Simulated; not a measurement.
The relaxed structure here is a generated cell of WC: the first start was made by a random draw of sites in a space group, and the end was not matched to a known phase here, so it may be hypothetical. Known forms of WC include space group No. 187.

A relaxed structure of WC. Space group Pmmm (No. 47). Level of theory: PBE (plane waves to 420 eV, PAW, scalar-relativistic).

Space group Pmmm (No. 47); a = 2.846 Å, b = 3.380 Å, c = 6.985 Å, α = β = γ = 90.00°

| atom | site | symmetry | x | y | z |
|---|---|---|---|---|---|
| C | 2n | m2m | 0.0000 | 0.2057 | 0.5000 |
| C | 1f | mmm | 0.5000 | 0.5000 | 0.0000 |
| W | 2t | mm2 | 0.5000 | 0.5000 | 0.3036 |
| W | 1a | mmm | 0.0000 | 0.0000 | 0.0000 |

```yaml
volume_per_atom: 11.20 Å³
band_gap: zero (metallic)
Density of states at the Fermi level: about 0.48 states/eV/atom (0.05 eV Fermi–Dirac broadening, 16×14×7 k-mesh)
shortest_distances: C–C 1.39 Å; C–W 2.12 Å; W–W 2.74 Å
k-mesh: 16×14×7
```

Band energies at high-symmetry points (eV from the Fermi level; labels of this space group; no spin-orbit coupling), from −5 eV up to 1.8 eV:

| point | energies |
|---|---|
| Γ | -4.89 -4.73 -4.62 -4.31 -2.80 -2.41 -2.25 -2.01 -0.44 -0.04 0.29 0.73 0.79 1.17 1.30 |
| X | -3.27 -2.51 -2.23 -2.13 -1.79 -1.74 0.87 1.06 |
| S | -4.81 -4.44 -4.09 -3.97 -3.86 -3.79 -3.44 -1.58 0.79 1.75 |
| Y | -4.84 -4.84 -4.35 -3.19 -3.12 -3.02 -1.90 -1.86 -0.83 -0.04 0.13 1.41 1.47 |
| Z | -4.62 -4.56 -3.78 -2.97 -2.37 -1.69 -1.44 -1.01 -0.85 0.20 0.64 0.74 0.75 |
| U | -2.98 -2.93 -2.90 -2.21 -1.97 -0.99 -0.09 |
| R | -4.13 -3.69 -3.21 -2.63 -2.02 -1.44 0.19 |
| T | -5.00 -4.10 -3.46 -3.17 -2.93 -2.50 -2.40 -0.12 0.33 1.10 1.10 1.16 |

The calculation was run without spin polarisation, so magnetic moments were not tested.

It was reached from a disturbed copy of a Pmmm (No. 47) cell, against which it lies -0.34 eV/atom.
